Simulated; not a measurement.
Input for the program (plane-wave DFT, PAW):

```yaml
crystal:
  lattice:
    - [5.034239608, 0.0, 0.0]
    - [0.0, 5.034239608, 0.0]
    - [0.0, 0.0, 5.034239608]
  atoms:
    - { symbol: Ca, position: [0.5, 0.0, 0.0] }
    - { symbol: Ca, position: [0.0, 0.0, 0.5] }
    - { symbol: Ca, position: [0.0, 0.5, 0.0] }
    - { symbol: Hg, position: [0.5, 0.5, 0.5] }
basis:
  ecutwfc: 500
kpoints:
  mp_grid: { grid: [8, 8, 8] }
hamiltonian:
  xc: r2scan
scf:
  occupations: { method: gaussian, width: 0.1 }
output:
  forces: true
  stress: true
  eigenvalues: true
```

It can be run as
```bash
dft run input.yaml --threads 1 --pin off --backend cpu --events-out ev --progress --plain --runs-dir out  # memory cap (--max-ram) not shown
```

Method: DFT r2SCAN, scalar-relativistic, plane waves, PAW.

From the run's log, abridged:

```
Pseudopotentials: kind: paw
Pseudopotential: Ca, paw, valence charge 10, recommended cutoff 500 eV (meta_gga)
Pseudopotential: Hg, paw, valence charge 20, recommended cutoff 500 eV (meta_gga)
Functional definition: r2SCAN
Crystal: 4 atoms, lattice volume = 127.586 Å³
Basis set: ecut = 500 eV, 3239 PW (Γ), exchange–correlation on 160×160×160 points (64 copies of the dense FFT grid, shifted against one another)
Bands: 30, of which v1, the nominal top of the filled ones, is band 25 counted from 1 (24 counted from 0)
Symmetry: 48 space group operations
Space group: Pm-3m (ITA 221), of the structure as read, at distance tolerance 5.0e-5 Å
k-points: 35 of 512
Initial density: superposition of atomic densities (neutral atoms: chi_scale 0, normalization atom), corrected by the library's trained network
Initial wavefunctions: pseudopotential atomic-orbital guess
Functional: x = r2scan, c = r2scan; τ floored in thin density (d = 2e-4 eV/Å³)
SCF iter   1: F=—  HF=-19293.536751 eV  |F-HF|=—  |Δ(HF+E_count)|=         —  Δρ=7.00e-3  dr2=1.34e-1  dr2_τ=1.02e-2  ethr=1.77e-3  ⟨swp⟩=8.3  Hψ=4843  notcnv=0
SCF iter   2: F=—  HF=-19293.632761 eV  |F-HF|=—  |Δ(HF+E_count)|=   9.60e-2  Δρ=3.80e-3  dr2=4.84e-2  dr2_τ=1.01e-3  ethr=2.68e-4  ⟨swp⟩=3.0  Hψ=2126  notcnv=0  defer=8
SCF iter   3: F=—  HF=-19293.624607 eV  |F-HF|=—  |Δ(HF+E_count)|=   8.15e-3  Δρ=1.15e-3  dr2=4.75e-3  dr2_τ=1.75e-4  ethr=9.68e-5  ⟨swp⟩=2.5  Hψ=1610  notcnv=0  defer=8
SCF iter   4: F=—  HF=-19293.624351 eV  |F-HF|=—  |Δ(HF+E_count)|=   2.57e-4  Δρ=3.40e-4  dr2=1.89e-4  dr2_τ=7.88e-6  ethr=9.50e-6  ⟨swp⟩=2.8  Hψ=1678  notcnv=0  defer=8
SCF iter   5: F=—  HF=-19293.624363 eV  |F-HF|=—  |Δ(HF+E_count)|=   1.21e-5  Δρ=1.03e-4  dr2=1.77e-5  dr2_τ=9.37e-7  ethr=3.78e-7  ⟨swp⟩=2.3  Hψ=1688  notcnv=0  defer=8
SCF iter   6: F=—  HF=-19293.624385 eV  |F-HF|=—  |Δ(HF+E_count)|=   2.26e-5  Δρ=2.84e-5  dr2=1.43e-6  dr2_τ=1.44e-7  ethr=3.53e-8  ⟨swp⟩=2.3  Hψ=1540  notcnv=0  defer=8
SCF iter   7: F=—  HF=-19293.624386 eV  |F-HF|=—  |Δ(HF+E_count)|=   3.94e-7  Δρ=8.09e-6  dr2=1.38e-7  dr2_τ=7.91e-9  ethr=2.86e-9  ⟨swp⟩=2.0  Hψ=1353  notcnv=0  defer=8
SCF iter   8: F=-19293.624386 eV  HF=-19293.624386 eV  |F-HF|=3.00e-9  |Δ(HF+E_count)|=   6.59e-8  Δρ=1.70e-6  dr2=4.71e-9  dr2_τ=2.30e-10  ethr=2.00e-10  ⟨swp⟩=6.7  Hψ=4138  notcnv=0
SCF 1 converged in 8 iterations: F = -19293.624386 eV  dr2 = 4.71e-9
SCF converged after 8 iterations
Free energy (F): -19293.624386 eV
Harris-Foulkes:  -19293.624386 eV  (|F-HF|=3.00e-9)
Internal energy: -19293.603975 eV  (E = F + TS)
E sigma→0 (E₀):  -19293.614180 eV
Entropy (-TS):   -0.020411 eV (-5.103 meV/atom)
Fermi energy:    7.974047 eV
--- Per-component energies (eV) ---
  E_band       = -1003.538498
  E_kinetic    = 1432.728702
  E_local      = -5697.372385  (includes V_loc(G=0)·N_el)
  E_nonlocal   = 261.452453
  E_hartree    = 2227.301884
  E_xc         = -615.832786
  E_vxc        = -868.790556  (∫ρ·V_xc dr)
  E_paw        = -12561.007632  (= ΣΔE_a)
  E_vpaw       = -641.793695  (= ΣTr[D̂ρ^β])
  E_aug_tail   = 0.000381  (compensation charges beyond the density's cutoff)
  E_vtau       = 55.634786  (kinetic-family band-sum trace: ∫τ·v_τ [+ j·A + Jᵃ·Aᵃ] dr)
  E_ewald      = -4340.063669
  E_core_change = -0.810924  (= ΣΔE_core)
  E_smearing   = -0.020411  (= −TS)
--- Forces (eV/Å), atoms counted from 1 ---
  atom   1  Ca     0.00000000     0.00000000     0.00000000
  atom   2  Ca     0.00000000     0.00000000     0.00000000
  atom   3  Ca     0.00000000     0.00000000     0.00000000
  atom   4  Hg     0.00000000     0.00000000     0.00000000
--- Stress (GPa, compression-positive) ---
        0.364443       0.000000       0.000000
        0.000000       0.364443       0.000000
        0.000000       0.000000       0.364443
  P = ⅓ Tr σ = 0.3644 GPa (3.644 kbar)
--- Band table (eV; the first three rows and the last of 35) ---
  k-point 0: bands = ["-109.5449", "-57.3254", "-57.3254", "-57.3254", "-35.5321", "-35.4852", "-35.4852", "-15.7564", "-15.7564", "-15.7564", "-15.6127", "-15.6127", "-15.6127", "-15.5183", "-15.5183", "-15.5183", "0.6966", "0.6966", "0.7412", "0.7412", "0.7412", "1.6409", "6.2503", "8.7519", "8.7519", "8.9462", "8.9462", "8.9462", "9.3147", "9.3147"]
  k-point 1: bands = ["-109.5449", "-57.3254", "-57.3254", "-57.3254", "-35.5304", "-35.4868", "-35.4852", "-15.7512", "-15.7512", "-15.7486", "-15.6144", "-15.6144", "-15.6135", "-15.5283", "-15.5220", "-15.5220", "0.7009", "0.7098", "0.7423", "0.7429", "0.7429", "1.7351", "6.2051", "7.9944", "8.7863", "8.7863", "8.8492", "9.3431", "9.4632", "9.4632"]
  k-point 2: bands = ["-109.5449", "-57.3254", "-57.3254", "-57.3254", "-35.5260", "-35.4911", "-35.4852", "-15.7371", "-15.7371", "-15.7262", "-15.6200", "-15.6200", "-15.6153", "-15.5559", "-15.5309", "-15.5309", "0.7111", "0.7398", "0.7448", "0.7469", "0.7469", "2.0025", "5.8496", "7.5349", "8.5552", "8.5552", "9.1233", "9.4178", "9.6792", "9.6792"]
  k-point 34: bands = ["-109.5449", "-57.3254", "-57.3254", "-57.3254", "-35.5005", "-35.5005", "-35.5005", "-15.8367", "-15.7410", "-15.7410", "-15.7410", "-15.5352", "-15.5352", "-15.5352", "-15.5170", "-15.5170", "0.6920", "0.6920", "0.6920", "0.8408", "0.8408", "3.2330", "7.4077", "7.4077", "7.4077", "7.8834", "7.8834", "7.8834", "8.1566", "10.8122"]
```

The run converged.

Spin–orbit coupling is left out, which can shift energies with elements as heavy as these.

Time and hardware: the r2SCAN single point behind this (4 atoms in its input) took 20 s of wall time on one thread (processor not recorded). The program was a development build.
